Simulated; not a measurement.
Mg3Sb2 (A-La2O3 type, space group P-3m1)

```
Mg3Sb2
1.0
    4.59592     0.00000     0.00000
   -2.29796     3.98018     0.00000
    0.00000     0.00000     7.27158
Sb Mg
2 3
Direct
  0.33333   0.66667   0.22580
  0.66667   0.33333   0.77420
  0.00000   0.00000   0.00000
  0.33333   0.66667   0.63237
  0.66667   0.33333   0.36763
```

Scan: atom 1 (Sb, nearest neighbour Mg at 2.847 Å; its periodic images, 4.6 Å or more away, move with it) is displaced along Cartesian [111], direction (0.577, 0.577, 0.577) in Cartesian axes, by s. The other atoms stay.

Level of theory: PBE (plane waves to 420 eV, PAW, scalar-relativistic). k mesh 10×10×5 (Γ-centred), Fermi-Dirac smearing 0.05 eV. Energies are smeared free energies. Mg3Sb2 was relaxed with its symmetry unable to fall. Spin-orbit coupling is left out, though Sb is heavy. ΔE is measured from the undisplaced structure.

```
s (Å)   ΔE (meV/cell)
------  -------------
-0.280       withheld
-0.224           96.2
-0.168           54.6
-0.112           24.5
-0.056            6.2
0.000             0.0
0.056             6.5
0.112            26.0
0.168            59.1
0.224           106.2
0.280           167.9
```

**Question.** Fit a polynomial form (powers 2, 3, 4) to the given rows and predict ΔE at s = -0.280.

**Answer.** Least squares on the 10 given rows: ΔE = (2015)·s² + (448.4)·s³ + (16.99)·s⁴, in meV/cell with s in Å; root-mean-square residual 0.09 meV/cell. At -0.280 the fit gives 148.2 meV/cell; the calculation gives 149.0 meV/cell, so the extrapolation is off by -0.8 (-0.5 %). The quadratic term alone would give 158.0 meV/cell.

(For displaced atoms, the force is minus the slope of the energy, and its curvature is a force constant, which sets phonon frequencies.)
